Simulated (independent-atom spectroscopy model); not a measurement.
# Ion backscattering of Li₄Ti₃Fe₂Co₃O₁₆

Material: Li₄Ti₃Fe₂Co₃O₁₆, density 4.302 g/cm³ (from a DFT-relaxed cell). Simulated ion backscattering from a thin film (Rutherford cross sections with L'Ecuyer screening, mean atomic weights, no energy loss or resonances); ideal resolution, and atoms about as light as the ion give no peak.

Conditions: 0.3 MeV ¹H ions, scattering angle 150°.

```
energy (keV)  assignment  relative intensity  kinematic factor  cross section (b/sr)
       173.8          Li                 1.6            0.5794                 0.143
       237.1           O                47.0            0.7903                  1.05
       277.3          Ti                66.6            0.9245                  7.92
       280.5          Fe                61.9            0.9349                  11.0
       281.5          Co               100.0            0.9382                  11.9
```

**Question.** How do the shares of the listed intensity compare with the atomic fractions?

**Answer.** Co: 36.1 % of the intensity, 10.7 % of the atoms; Ti: 24.0 % of the intensity, 10.7 % of the atoms; Fe: 22.3 % of the intensity, 7.1 % of the atoms; O: 17.0 % of the intensity, 57.1 % of the atoms; Li: 0.6 % of the intensity, 14.3 % of the atoms. The Rutherford cross section grows roughly as Z².
